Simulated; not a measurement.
A starting guess for La2WN4:

```xyz
7
Lattice="-2.0890 2.0890 6.6653 2.0890 -2.0890 6.6653 2.0890 2.0890 -6.6653" Properties=species:S:1:pos:R:3 pbc="T T T"
La     0.0000     0.0000     4.8453
La     0.0000     0.0000     8.4853
W      0.0000     0.0000     0.0000
N      0.0000     0.0000     2.3860
N      0.0000     0.0000    10.9446
N      2.0890     0.0000     0.0000
N      0.0000     2.0890     0.0000
```
Starting moments (μB, in the order of the atoms La La W N N N N): 0.0 0.0 2.0 0.0 0.0 0.0 0.0.

Problem. What pressure and largest force component does PBEsol (plane waves, PAW) find here?

Solution. -24.2 GPa and 2.55 eV/Å.

Problem. Cell and atoms are relaxed under the start's symmetry. What changes?

Solution. The volume shrinks by 15.0 % and the energy changes by -353 meV/atom; space group I4/mmm. Structure at the end of this first relaxation, on a coarse k-mesh:
```xyz
7
Lattice="-1.9791 1.9791 6.3136 1.9791 -1.9791 6.3136 1.9791 1.9791 -6.3136" Properties=species:S:1:pos:R:3 pbc="T T T"
La     0.0000     0.0000     4.4846
La     0.0000     0.0000     8.1425
W      0.0000     0.0000     0.0000
N      0.0000     0.0000     2.0620
N      0.0000     0.0000    10.5652
N      1.9791     0.0000     0.0000
N      0.0000     1.9791     0.0000
```

The start of the workflow was typed in or built on a structure type; neither database checked (COD, Materials Project) lists it. Whether it is the stable phase at ambient conditions was not checked. The PBEsol relaxation kept the symmetry of its start; whether a distortion lowers the energy is not shown. The workflow began spin-polarised and lost its moments. The cell computed holds one magnetic atom, so no antiferromagnetic order was within reach. Spin–orbit coupling is left out wherever it is not named.

Potentials: the later of the program's two PAW sets.
